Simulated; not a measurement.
**Settings compared: ZnSn**

Input:

```yaml
crystal:
  lattice:
    - [3.557317, 0.0, 0.0]
    - [0.0, 3.557317, 0.0]
    - [0.0, 0.0, 3.557317]
  atoms:
    - { symbol: Zn, position: [0.0, 0.0, 0.0] }
    - { symbol: Sn, position: [0.5, 0.5, 0.5] }
  symmetry: { tolerance: 0.0003 }
kpoints:
  mp_grid: { grid: [5, 5, 5], shift: [0, 0, 0] }
magnetization:
  spin_polarized: false
scf:
  occupations: { method: fermi_dirac }
hamiltonian:
  pseudopotentials: { kind: paw }
  xc: pbe
basis:
  ecutwfc: 420
output:
  forces: true
  stress: true
  eigenvalues: true
  write_density: true
  write_potential: true
  elf: true
  volumetric_format: npy
relax:
  max_steps: 40
  cell: {}
```

Launch command:

```bash
dft run input.yaml --threads 1 --pin off --max-ram 2560MiB --backend cpu --events-out ev --progress --plain --runs-dir out
```

Origin of the cell: a known structure type with other elements, at an estimated volume, so it need not be a known compound.

The smearing width isn't typed, so it takes its default of 0.1 eV.

Output of this run (shortened):

```
SCF iter   1: F=—  HF=-9342.821240 eV  Δρ=2.06e-3  dr2=1.92e-3
SCF iter   2: F=—  HF=-9342.820479 eV  Δρ=1.23e-3  dr2=9.38e-4
SCF iter   3: F=—  HF=-9342.820528 eV  Δρ=1.28e-3  dr2=4.51e-4
SCF iter   4: F=—  HF=-9342.820246 eV  Δρ=2.52e-4  dr2=2.46e-5
SCF iter   5: F=—  HF=-9342.820232 eV  Δρ=1.54e-4  dr2=6.15e-6
SCF iter   6: F=—  HF=-9342.820231 eV  Δρ=8.54e-5  dr2=2.66e-6
SCF iter   7: F=-9342.820229 eV  HF=-9342.820229 eV  Δρ=1.37e-5  dr2=9.14e-8
relax step   1: F+E_penalty+E_count = -9342.820229 eV  Δ(F+E_penalty+E_count) = +0.000e0 eV  max|allowed force component| = 0.0 eV/Å  Δτ_max = 0.0000 Å  P = -1.030 GPa  Ω = 45.016 Å³  (7 SCF […]
relax step   2: F+E_penalty+E_count = -9342.823717 eV  Δ(F+E_penalty+E_count) = -3.488e-3 eV  max|allowed force component| = 0.0 eV/Å  Δτ_max = 0.0000 Å  P = +0.076 GPa  Ω = 43.989 Å³  energy […]
relax step   3: F+E_penalty+E_count = -9342.823709 eV  Δ(F+E_penalty+E_count) = +7.876e-6 eV  max|allowed force component| = 0.0 eV/Å  Δτ_max = 0.0000 Å  P = -0.003 GPa  Ω = 44.058 Å³  energy […]
relax step   4: F+E_penalty+E_count = -9342.823373 eV  Δ(F+E_penalty+E_count) = +3.361e-4 eV  max|allowed force component| = 0.0 eV/Å  Δτ_max = 0.0000 Å  P = -0.003 GPa  Ω = 44.058 Å³  stress off target by 3.39e-3 GPa […]
SCF 4 converged in 6 iterations: F = -9342.823373 eV  dr2 = 1.08e-12
basis re-selected at this cell: Δ(F+E_penalty+E_count) = +3.361e-4 eV, ΔP = -0.000 GPa vs the last step (what re-selecting the basis moved, of the pressure what is left beyond the Pulay corre […]
SCF converged after 6 iterations
Free energy (F): -9342.823373 eV
Harris-Foulkes:  -9342.823373 eV  (|F-HF|=1.82e-12)
Internal energy: -9342.750893 eV  (E = F + TS)
E sigma→0 (E₀):  -9342.787133 eV
Entropy (-TS):   -0.072480 eV (-36.240 meV/atom)
Fermi energy:    10.207481 eV
--- Per-component energies (eV) ---
  E_band       = -42.507739
  E_kinetic    = 316.359604
  E_local      = -2440.283358  (includes V_loc(G=0)·N_el)
  E_nonlocal   = 579.299508
  E_hartree    = 1198.607601
  E_xc         = -519.547301
  E_vxc        = -147.514603  (∫ρ·V_xc dr)
  E_paw        = -5961.395763  (= ΣΔE_a)
  E_vpaw       = -747.583658  (= ΣTr[D̂ρ^β])
  E_aug_tail   = -0.000381  (compensation charges beyond the density's cutoff)
  E_ewald      = -2515.790804
  E_smearing   = -0.072480  (= −TS)
  Σ components = -9342.823373   (vs F -9342.823373, Δ=0.00e0)
--- Forces (eV/Å), atoms counted from 1 ---
  atom   1  Zn    -0.000000    -0.000000     0.000000
  atom   2  Sn     0.000000     0.000000     0.000000
  max |Σ_I F_I| component: 0.0 eV/Å
--- Stress (GPa, compression-positive) ---
       -0.003388       0.000000       0.000000
        0.000000      -0.003388      -0.000000
        0.000000      -0.000000      -0.003388
  P = ⅓ Tr σ = -0.0034 GPa (-0.034 kbar)
--- Relaxed structure (3 steps of the walk, 3 accepted, 1 SCFs on fresh bases) ---
  F+E_penalty+E_count = -9342.823373 eV   max|allowed force component| = 0.0 eV/Å   (the final SCF, on the basis selected at the relaxed cell)
  cell:  # Å, volume = 44.0582 Å³
    - [3.531903, 0.0, 0.0]
    - [0.0, 3.531903, 0.0]
    - [0.0, 0.0, 3.531903]
  atoms:
    - { symbol: Zn, position: [0.0, 0.0, 0.0] }
    - { symbol: Sn, position: [0.5, 0.5, 0.5] }
```

The same input was run again with these changes:

1. `kpoints.mp_grid.shift` [0, 0, 0] → [0.5, 0.5, 0.5]
2. `hamiltonian.xc` pbe → rpbe; `relax.f_tol` default → 0.005; `relax.max_displacement` default → 0.3
3. `basis.ecutwfc` 420 → "18.4 Ry"; `relax.f_tol` default → 0.05; `relax.max_displacement` default → 0.05

```tsv
run	end	SCF iterations	volume (Å³/atom)	max force component (eV/Å)	moment (μB)	ΔE(σ→0) (meV/atom)
base	converged	22	22.03	0.000	–	0
1	converged	14	22.42	0.000	–	-71.52
2	converged	17	22.88	0.000	–	–
3	relaxation steps ran out	201	–	–	–	–
```

Energies are compared only where functional, datasets, charge and starting cell are the same.

Caveats of the base run: the k mesh is coarse if the cell is a metal; the relaxation held the start's symmetry, so the end may be a saddle point.

Run 2: forces of this functional can be a tenth off on datasets made under PBE.

Time of the base run: 1.8 s on 1 thread of Intel(R) Xeon(R) 6975P-C (Granite Rapids), on a shared host, peak memory 0.34 GiB, from the program's own first density.
